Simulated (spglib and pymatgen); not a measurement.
# BaSi in Cmcm

Space group Cmcm (No. 63); a = 5.0742 Å, b = 12.1254 Å, c = 4.1494 Å, α = β = γ = 90.00°

```tsv
atom	site	symmetry	x	y	z
Ba	4c	m2m	0.0000	0.1401	0.7500
Si	4c	m2m	0.0000	0.5571	0.2500
```

Task: Generate every atomic position in the conventional cell.

Result: 8 atoms, in fractional coordinates:

| atom | x | y | z |
|---|---|---|---|
| Ba | 0.0000 | 0.1401 | 0.7500 |
| Ba | 0.0000 | 0.8599 | 0.2500 |
| Ba | 0.5000 | 0.3599 | 0.2500 |
| Ba | 0.5000 | 0.6401 | 0.7500 |
| Si | 0.0000 | 0.4429 | 0.7500 |
| Si | 0.0000 | 0.5571 | 0.2500 |
| Si | 0.5000 | 0.0571 | 0.2500 |
| Si | 0.5000 | 0.9429 | 0.7500 |

The structure is the DFT-relaxed one (GGA, GGA+U or r2SCAN) of Materials Project entry mp-2499. By spglib and pymatgen, symprec 0.01 Å.
